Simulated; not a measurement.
**Question.** Each is relaxed and computed with an electronic-structure code at the r²SCAN level (PAW). Which is the only one with a gap?
(A) BAs, P-6m2 (B on 1a, As on 1f)
(B) TiB2, P6/mmm (Ti on 1a, B on 2d)
(C) B6As, R-3m (B on 18h, B on 18h, As on 6c)
(D) LaAs2Pd2, I4/mmm (La on 2a, As on 4e, Pd on 4d)

**Answer.** C, B6As, R-3m (B on 18h, B on 18h, As on 6c). B6As: gap 2.88 eV (indirect); BAs: metal; LaAs2Pd2: metal; TiB2: metal. Constructed cells (a structure type filled with these elements, in neither database checked): BAs, P-6m2 (B on 1a, As on 1f). Not the usual ambient phase: BAs, P-6m2 (B on 1a, As on 1f). Standing as an ambient phase not checked: B6As, R-3m (B on 18h, B on 18h, As on 6c); LaAs2Pd2, I4/mmm (La on 2a, As on 4e, Pd on 4d). All cells were relaxed under the symmetry of their starts (and spin orders); stability against distortions was not tested throughout. Rows with no word on spin ran without spin polarisation. Scalar-relativistic: spin–orbit coupling is off unless named, which matters more the heavier the elements.

Potentials: the later of the program's two PAW sets.
